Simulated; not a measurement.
Relaxed candidate structures of P:

A. R-3m, hexagonal axes (No. 166), hR2; a = b = 3.459 Å, c = 9.143 Å, α = β = 90.00°, γ = 120.00°; P 6c (0.000, 0.000, 0.229)

B. Cmce (No. 64), oS8; a = 3.3022 Å, b = 10.6908 Å, c = 4.4667 Å, α = β = γ = 90.00°; P 8f (0.000, 0.401, 0.415)

**Question.** Rank these by energy per atom (lowest first), as r2SCAN+rVV10 (plane waves to 500 eV, PAW, scalar-relativistic) gives it.

**Answer.** B (reference, the lowest among the structures calculated here), A (+0.05 eV/atom)

Each run could gain symmetry but not lose that of its start, so entries can be saddle points. From databases, or of a type measured for this composition: Cmce, oS8; the others are generated cells (placed on structure types, drawn at random, substituted or restacked) that were not matched to a known phase here. Energies are at zero temperature and pressure, without zero-point motion. Each cell has its own k-point mesh; energy differences are given only to the digits this allows. No spin polarisation in the result.
